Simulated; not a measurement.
## Property card for two-dimensional TiP4Si2

TiP4Si2:
```xyz
7
Lattice="3.5376 0.0000 0.0000 -1.7688 3.0637 0.0000 0.0000 0.0000 45.0000" Properties=species:S:1:pos:R:3 pbc="T T F"
P      0.0000     2.0425    17.8535
Si     1.7688     1.0212    18.8486
P      1.7688     1.0212    21.0750
Ti     0.0000     0.0000    22.5000
P      0.0000     2.0425    23.9250
Si     0.0000     2.0425    26.1514
P      1.7688     1.0212    27.1465
```
The layer is periodic in x and y and isolated along z.

Method: DFT-PBE with PAW potentials. Lattice and atoms are relaxed at this level; other levels are named.

**Structure**

```yaml
In-plane lattice: a = 3.538 Å
distance_between_the_outermost_nuclei: 9.29 Å
```

**Electronic structure**

```yaml
electronic_character: metallic
work_function: 5.10 eV
```

**Phonons**

```yaml
highest_zone_centre_frequency: 545 cm⁻¹
Dynamical stability at Γ: no clearly imaginary mode
```

Space group P-3m1 (MA2Z4 (octahedral core, outer Z over the far inner Z)-type). The layer was typed in or built on a layer type; whether it exists free-standing was not checked. The PBE relaxation kept the symmetry of its start. The run is not spin-polarised. As this level gives no gap, phonon frequencies hold no LO–TO term and depend on the k-mesh and smearing (Fermi–Dirac, 0.1 eV here).

Potentials: the later of the program's two PAW sets.
